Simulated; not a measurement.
SnS (rock salt), conventional cell a = 5.7438 Å, b = 5.7438 Å, c = 5.7438 Å, α = 90.00°, β = 90.00°, γ = 90.00°. The calculation uses the primitive cell of 2 atoms, to which meshes and values per cell refer.

Grid over V/V₀ and (c/a)/(c/a)₀, subscript 0 meaning the relaxed cell; the conventional c axis lies along z; no internal relaxation.

Method: PBEsol (plane waves to 420 eV, PAW, scalar-relativistic). k mesh 14×14×14 (Γ-centred), Fermi-Dirac smearing 0.05 eV. E stands for the smeared free energy. As the smearing reaches across the gap at some points, the response to shear is sensitive to the k mesh, so small differences along c/a are uncertain. SnS was relaxed with its symmetry unable to fall. The relaxation of SnS began in P3_121 and ended in this group. This is one of several known forms of SnS; the measured ambient cells at hand have space group No. 62. The zero of ΔE is the relaxed starting cell.

Question: Give the computed ΔE (meV/atom) at all points of the grid V/V₀ = 0.960, 0.973, 0.987, 1.000, 1.013, 1.027, 1.040 by (c/a)/(c/a)₀ = 0.920, 0.947, 0.973, 1.000, 1.027, 1.053, 1.080.

Answer: ΔE (meV/atom), with V/V₀ across and (c/a)/(c/a)₀ down:

```
(c/a)/(c/a)₀ \ V/V₀  0.960  0.973  0.987  1.000  1.013  1.027  1.040
-------------------  -----  -----  -----  -----  -----  -----  -----
0.920                   65     59     54     51     50     50     52
0.947                   32     27     23     22     21     23     26
0.973                   13      9      6      5      6      8     11
1.000                    8      3      1      0      1      3      7
1.027                   13      8      6      5      5      7     11
1.053                   27     22     19     17     17     19     22
1.080                   49     43     39     36     35     36     38
```

(A scan under strain: stresses follow from slopes of the energy per volume, elastic moduli from its curvatures.)
